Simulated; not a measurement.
MgO (rock salt, space group No. 225) at seven volumes, PBE (plane waves, PAW), scaled uniformly. One row is withheld.

```tsv
V (Å³/atom)	P (GPa)	gap on the k-mesh (eV)
8.756	17.06	5.40
9.045	10.46	5.06
9.333	4.82	4.75
9.622	-0.01	4.46
9.911	-4.15	4.19
10.199	-7.71	3.94
10.488	?	?
```

Q: Fit the shown pressures and predict the withheld one.

A: P = (3/2)B₀(x^(7/2) − x^(5/2))[1 + (3/4)(B′ − 4)(x − 1)] with x = (V₀/V)^(2/3). Least squares on the six rows gives V₀ = 9.621 Å³/atom, B₀ = 149 GPa, B′ = 4.12. At V = 10.488, x = 0.9441 and P = -10.77 GPa. The run itself gave -10.77 GPa.

Q: Do the same for the gap.

A: A parabola in y = ln(V/V₀) gives E_g = 4.46 + (-9.3)y + (7)y² eV; at y = 0.0863 that is 3.71 eV. The run gave 3.70 eV.

Space group Fm-3m (rock salt). The PBE relaxation began from a hypothetical tenorite-type cell of MgO, which turned into rock salt; the volume fell by 31 % on the way.

Potentials: the later of the program's two PAW sets.
